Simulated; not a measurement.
A starting guess for Mg2Si:

```xyz
3
Lattice="0.0000 3.1812 3.1812 3.1812 0.0000 3.1812 3.1812 3.1812 0.0000" Properties=species:S:1:pos:R:3 pbc="T T T"
Si     0.0000     0.0000     0.0000
Mg     1.5906     1.5906     1.5906
Mg     4.7718     4.7718     4.7718
```

Problem. What pressure does the unnamed program at the PBEsol level (PAW) find here?

Solution. -0.9 GPa.

Problem. Cell and atoms are relaxed under the start's symmetry. What changes?

Solution. The volume shrinks by 1.7 % and the energy changes by -1 meV/atom; space group Fm-3m. Structure at the end of this first relaxation, on a coarse k-mesh:
```xyz
3
Lattice="0.0000 3.1629 3.1629 3.1629 0.0000 3.1629 3.1629 3.1629 0.0000" Properties=species:S:1:pos:R:3 pbc="T T T"
Si     0.0000     0.0000     0.0000
Mg     1.5815     1.5815     1.5815
Mg     4.7444     4.7444     4.7444
```

The cell was relaxed with PBEsol under the symmetry of its start.

Potentials: the later of the program's two PAW sets.
